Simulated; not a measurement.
HfTc (CsCl type), relaxed with r²SCAN (plane waves, PAW): a = b = c = 3.2501 Å, α = β = γ = 90.00°.

- ΔH_f (eV/atom) = -0.50

**Question.** The same phase is relaxed and computed with PBE in the same code. What are the cell and these values now?

**Answer.** a = b = c = 3.2668 Å, α = β = γ = 90.00°.

- ΔH_f (eV/atom): -0.44

Standing as an ambient phase not checked: HfTc, CsCl type. All cells were relaxed under the symmetry of their starts (and spin orders); stability against distortions was not tested throughout. Rows with no word on spin ran without spin polarisation. Scalar-relativistic: spin–orbit coupling is off unless named, which matters more the heavier the elements.

Potentials: the later of the program's two PAW sets.

The program is a plane-wave DFT code.

Formation energies count from the lowest solids of the elements computed at the same level, not from gases.
